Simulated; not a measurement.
A run. Input:

Input:
```yaml
crystal:
  lattice:
    - [4.2863253607, 0.0, 0.0]
    - [-2.1431626803, 3.7120666512, 0.0]
    - [0.0, 0.0, 35.0]
  periodic: [true, true, false]
  atoms:
    - { symbol: Ge, position: [0.3333333333, 0.6666666667, 0.4916635192] }
    - { symbol: Ge, position: [0.6666666667, 0.3333333333, 0.5083364808] }
    - { symbol: F, position: [0.3333333333, 0.6666666667, 0.4410521235] }
    - { symbol: F, position: [0.6666666667, 0.3333333333, 0.5589478765] }
kpoints:
  mp_grid: { grid: [18, 18, 1] }
basis: { xc_grid: 2 }
hamiltonian:
  xc: pbe
  pseudopotentials: { kind: paw }
scf:
  occupations: { method: gaussian, width: 0.05 }
relax:
  f_tol: 0.002
  max_steps: 80
  cell: { stress_2d_tol: 0.01 }
output:
  eigenvalues: true
```

Output (shortened):

```
Relaxation: its limit of steps is 80 (relax.max_steps)
Pseudopotentials: kind: paw
Pseudopotential: Ge, paw, valence charge 14
Pseudopotential: F, paw, valence charge 7
Functional definition: PBE
Crystal: 4 atoms, lattice volume = 556.889 Å³
Basis set: ecut = 420 eV, 10815 PW (Γ), exchange–correlation on 60×60×480 points (8 copies of the dense FFT grid, shifted against one another)
Bands: 26, of which v1, the nominal top of the filled ones, is band 21 counted from 1 (20 counted from 0)
Symmetry: 12 space group operations
Space group: P-3m1 (ITA 164), of the structure as read, at distance tolerance 8.2e-5 Å
k-points: 37 of 324
Initial wavefunctions: pseudopotential atomic-orbital guess
Eigensolver: davidson
Functional: x = pbe(κ = 0.804, μ = 0.2195149727645171), c = pbe(β = 0.06672455060314922)
all-band conjugate gradients solve this SCF's bands
SCF 1 converged in 9 iterations: F = -10206.606541 eV  dr2 = 3.95e-11
relax step   1: F+E_penalty+E_count = -10206.60654139 eV  Δ(F+E_penalty+E_count) = +0.000e0 eV  max|allowed force component| = 4.897e-3 eV/Å  Δτ_max = 0.0000 Å  P = -0.019 N/m  Ω = 556.889 Å³  fix = [c, alpha, beta]  reactions: c  0.000 N/m  (9 SCF iters, dr2 …
density extrapolation: transplant  |δρ|_rms = 1.690e-2 e/Å³  SAD shift = 4.629e-3 e/Å³
Crystal: 4 atoms, lattice volume = 556.570 Å³
Initial density: handed on by an earlier stage of this run
Initial wavefunctions: those handed on with the density
SCF 2 converged in 6 iterations: F = -10206.606650 eV  dr2 = 1.39e-11
relax step   2: F+E_penalty+E_count = -10206.60664989 eV  Δ(F+E_penalty+E_count) = -1.085e-4 eV  max|allowed force component| = 5.255e-3 eV/Å  Δτ_max = 0.0018 Å  P = -0.017 N/m  Ω = 556.570 Å³  energy of the carried Pulay correction = +1.039e-4 eV  fix = [c, …
density extrapolation: transplant  |δρ|_rms = 1.691e-2 e/Å³  SAD shift = 1.972e-3 e/Å³
Crystal: 4 atoms, lattice volume = 556.554 Å³
SCF 3 converged in 5 iterations: F = -10206.606664 eV  dr2 = 3.24e-10
relax step   3: F+E_penalty+E_count = -10206.60666418 eV  Δ(F+E_penalty+E_count) = -1.429e-5 eV  max|allowed force component| = 1.055e-3 eV/Å  Δτ_max = 0.0008 Å  P = -0.011 N/m  Ω = 556.554 Å³  energy of the carried Pulay correction = +1.092e-4 eV  fix = [c, …
density extrapolation: transplant  |δρ|_rms = 1.691e-2 e/Å³  SAD shift = 3.167e-4 e/Å³
Crystal: 4 atoms, lattice volume = 556.420 Å³
SCF 4 converged in 5 iterations: F = -10206.606710 eV  dr2 = 6.22e-11
relax step   4: F+E_penalty+E_count = -10206.60671008 eV  Δ(F+E_penalty+E_count) = -4.590e-5 eV  max|allowed force component| = 2.358e-4 eV/Å  Δτ_max = 0.0001 Å  P = -0.005 N/m  Ω = 556.420 Å³  energy of the carried Pulay correction = +1.530e-4 eV  fix = [c, …
Crystal: 4 atoms, lattice volume = 556.420 Å³
Initial wavefunctions: pseudopotential atomic-orbital guess (no wavefunctions were taken with the density)
SCF 5 converged in 6 iterations: F = -10206.606558 eV  dr2 = 2.96e-13
relax step   5: F+E_penalty+E_count = -10206.60655782 eV  Δ(F+E_penalty+E_count) = +1.523e-4 eV  max|allowed force component| = 2.312e-4 eV/Å  Δτ_max = 0.0000 Å  P = -0.007 N/m  Ω = 556.420 Å³  fix = [c, alpha, beta]  reactions: c  0.000 N/m  stress off …
SCF converged after 6 iterations
Free energy (F): -10206.606558 eV
Harris-Foulkes:  -10206.606558 eV  (|F-HF|=7.28e-12)
Internal energy: -10206.606274 eV  (E = F + TS)
E sigma→0 (E₀):  -10206.606416 eV
Entropy (-TS):   -0.000284 eV (-0.071 meV/atom)
Fermi energy:    -7.046287 eV
--- Per-component energies (eV) ---
  E_band       = -960.156528
  E_kinetic    = 631.195637
  E_local      = -80103.126805  (includes V_loc(G=0)·N_el)
  E_nonlocal   = 983.827582
  E_hartree    = 39307.317575
  E_xc         = -308.101366
  E_vxc        = -330.134665  (∫ρ·V_xc dr)
  E_paw        = -4440.104895  (= ΣΔE_a)
  E_vpaw       = -756.558247  (= ΣTr[D̂ρ^β])
  E_aug_tail   = 0.004812  (compensation charges beyond the density's cutoff)
  E_ewald      = 33722.381185
  E_smearing   = -0.000284  (= −TS)
  E_closure    = 0.000000  (closes the sum)
  Σ components = -10206.606558   (vs F -10206.606558, Δ=0.00e0)
--- Forces (eV/Å), atoms counted from 1 ---
  atom   1  Ge     0.00000000     0.00000000    -0.00023123
  atom   2  Ge     0.00000000     0.00000000     0.00023123
  atom   3  F      0.00000000     0.00000000     0.00013300
  atom   4  F      0.00000000     0.00000000    -0.00013300
  max |Σ_I F_I| component: 3.70e-17 eV/Å
--- 2D stress c σ (N/m, compression-positive) ---
       -0.007068       0.000000       0.000000
        0.000000      -0.007068       0.000000
        0.000000       0.000000       0.000000
  P = ½ c Tr σ = -0.0071 N/m
  The stress holds the Pulay correction. Without it, at fixed plane waves: P = -0.1897 N/m
  The stress includes an estimate of the error left by incomplete SCF convergence (largest component  0.0000 N/m; it does not cover the PAW one-centre terms).
--- Band table (eV; the first three rows and the last of 37) ---
  k-point 0: bands = ["-31.9980", "-31.9419", "-31.5278", "-31.5278", "-31.5007", "-31.5007", "-31.3871", "-31.3871", "-31.3658", "-31.3658", "-29.6485", "-29.5968", "-17.5022", "-13.4506", "-11.5654", "-11.1142", "-11.1142", "-10.8811", "-10.8811", …
  k-point 1: bands = ["-31.9977", "-31.9424", "-31.5297", "-31.5282", "-31.4990", "-31.4988", "-31.3899", "-31.3896", "-31.3645", "-31.3628", "-29.6477", "-29.5967", "-17.4771", "-13.4637", "-11.5727", "-11.1372", "-11.1212", "-10.8810", "-10.8777", …
  k-point 2: bands = ["-31.9968", "-31.9439", "-31.5340", "-31.5288", "-31.4953", "-31.4937", "-31.3969", "-31.3948", "-31.3620", "-31.3564", "-29.6454", "-29.5966", "-17.4024", "-13.5057", "-11.5941", "-11.2050", "-11.1412", "-10.8811", "-10.8683", …
  k-point 36: bands = ["-31.9732", "-31.9732", "-31.5796", "-31.4803", "-31.4519", "-31.4519", "-31.4376", "-31.4376", "-31.4183", "-31.2977", "-29.6070", "-29.6070", "-15.3934", "-15.3934", "-11.7850", "-11.7850", "-11.7470", "-10.9812", "-10.5370", …
  band table: 26 of 26 bands, residual norms ≤ 1.0e-3 eV
--- Relaxed structure (4 steps of the walk, 4 accepted, 1 SCFs on fresh bases) ---
  F+E_penalty+E_count = -10206.60655782 eV   max|allowed force component| = 2.312e-4 eV/Å   (the final SCF, on the basis selected at the relaxed cell)
to start a new deck from the relaxed geometry:
  cell:  # Å, volume = 556.4196 Å³
    - [4.284517114679678, -2.885525581896941e-11, -3.268783839838986e-84]
    - [-2.1422585573148494, 3.7105006642762333, 3.843974469339575e-84]
    - [-2.669126227409761e-83, 2.0833513106460905e-83, 35.0]
  atoms:
    - { symbol: Ge, position: [0.3333333333333333, 0.6666666666666666, 0.4916374097037372] }
    - { symbol: Ge, position: [0.6666666666666666, 0.33333333333333326, 0.508362590296263] }
    - { symbol: F, position: [0.3333333333333333, 0.6666666666666666, 0.44102712382915765] }
    - { symbol: F, position: [0.6666666666666666, 0.33333333333333326, 0.5589728761708425] }
```

Cost: very roughly 4 core-minutes on shared cores.

The layer was typed in or built on a layer type; whether it exists free-standing was not checked. Symmetry was held in the PBE relaxation; whether a distortion lowers the energy is not shown. Spin–orbit coupling is left out wherever it is not named.

Potentials: the later of the program's two PAW sets.

The program is a plane-wave DFT code.
